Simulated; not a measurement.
Given:

Rb2InAgCl6:
```cif
data_Ag4Cl24In4Rb8
_chemical_formula_sum 'Rb8 In4 Ag4 Cl24'
_space_group_name_H-M_alt 'Fm-3m'
_space_group_IT_number 225
_space_group_name_Hall '-F 4 2 3'
_cell_length_a 10.55793
_cell_length_b 10.55793
_cell_length_c 10.55793
_cell_angle_alpha 90.000
_cell_angle_beta 90.000
_cell_angle_gamma 90.000
loop_
_atom_site_label
_atom_site_type_symbol
_atom_site_symmetry_multiplicity
_atom_site_Wyckoff_symbol
_atom_site_fract_x
_atom_site_fract_y
_atom_site_fract_z
_atom_site_occupancy
Rb1 Rb 8 c 0.25000 0.25000 0.25000 1
In1 In 4 a 0.00000 0.00000 0.00000 1
Ag1 Ag 4 b 0.50000 0.50000 0.50000 1
Cl1 Cl 24 e 0.00000 0.00000 0.24220 1
```
(The calculation used a cell of 10 atoms; values per cell refer to that cell.)

This is the PBE-relaxed structure.

**Question.** All from PBE in a plane-wave PAW code, unless another level is named. Give the electron effective mass.

**Answer.** 0.27 mₑ (isotropic).

**Question.** Give the hole effective mass, band 2 of 2 at the edge.

**Answer.** 0.34 along [100], 0.46 along [110], 0.69 along [111] (mₑ).

The workflow started from a Materials Project entry (that database holds measured and hypothetical structures alike); the Crystallography Open Database copy checked does not list it. Its standing as an ambient phase is unchecked. The PBE relaxation kept the symmetry of its start; its stability against distortions is not shown here. No spin polarisation was allowed. Spin–orbit coupling is left out wherever it is not named.

Potentials: the later of the program's two PAW sets.

Edges and masses are those of Kohn–Sham bands, whose gap is no quasiparticle gap.
